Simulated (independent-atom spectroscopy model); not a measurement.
X-ray reflectivity of Be / Si

Simulated: specular X-ray reflectivity by Parratt recursion with Névot-Croce roughness and Henke factors; no beam divergence or background; θ is the grazing angle of incidence, not 2θ. Photon energy 8047.8 eV; layers from the top.

```tsv
layer	density (g/cm³)	thickness (nm)	roughness of its top (nm)
Be	1.63	34.1	0.26
Si	2.33	substrate	0.11
```

```
θ (°)  log₁₀ R
 0.08     0.00
 0.11     0.00
 0.14     0.00
 0.17     0.00
  0.2    -0.11
 0.23    -0.48
 0.26    -2.74
 0.29    -1.54
 0.32    -1.58
 0.35    -2.36
 0.38    -2.94
 0.41    -2.21
 0.44    -2.32
 0.47    -3.10
  0.5    -3.38
 0.53    -2.72
 0.56    -2.78
 0.59    -3.45
 0.62    -3.92
 0.65    -3.15
 0.68    -3.13
 0.71    -3.65
 0.74    -4.52
 0.77    -3.55
  0.8    -3.41
 0.83    -3.79
 0.86    -5.00
 0.89    -3.94
 0.92    -3.68
 0.95    -3.92
 0.98    -4.96
 1.01    -4.37
 1.04    -3.93
 1.07    -4.04
  1.1    -4.80
 1.13    -4.86
 1.16    -4.20
 1.19    -4.18
 1.22    -4.71
 1.25    -5.49
```

The reflectivity stays below one half from 0.23° on. Away from its ends the grid shows 8 minima deeper than 0.02 in log₁₀ R, and log₁₀ R is -5.5 at 1.25°.
